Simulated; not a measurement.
## LuBRh₃: reading a single point

```yaml
crystal:
  lattice:
    - [4.19264, 0.00000, 0.00000]
    - [0.00000, 4.19264, 0.00000]
    - [0.00000, 0.00000, 4.19264]
  atoms:
    - { symbol: Lu, position: [0.00000, 0.00000, 0.00000] }
    - { symbol: B, position: [0.50000, 0.50000, 0.50000] }
    - { symbol: Rh, position: [0.00000, 0.50000, 0.50000] }
    - { symbol: Rh, position: [0.50000, 0.00000, 0.50000] }
    - { symbol: Rh, position: [0.50000, 0.50000, 0.00000] }
```

The numbers come from plane-wave PAW DFT: PBEsol, no spin polarisation, 420 eV, 8×8×8 Γ-centred k points, cold occupations (width 0.2485 eV). Nothing was relaxed.

Charges: Bader charges in e: Lu +1.62, B -0.02, Rh -0.53. In the mean Lu gives up most and Rh takes most.
Formation energy: -0.77 eV an atom against the elements' usual phases (free molecules for gases, crystals otherwise, with no correction for O₂ or N₂), so it is bound against them; other compounds may still compete. Relaxing would lower it.
Electronic structure: It is a metal, with about 3.5 states/eV a cell as the mean within 0.25 eV of the Fermi level, mostly Rh d (95 %).
Stress: The pressure is -9.7 GPa (compression positive), so with the atoms held at these fractions the cell would first shrink.

Origin: a known structure type with other elements, at an estimated volume, so it need not be a known compound. Caveats: many states at the Fermi level without spin polarisation, so a magnetic state may lie lower; wide smearing.

Run time: the run behind this (5 atoms in its input) took 67 s of wall time on one thread (processor not recorded). The program was a development build.
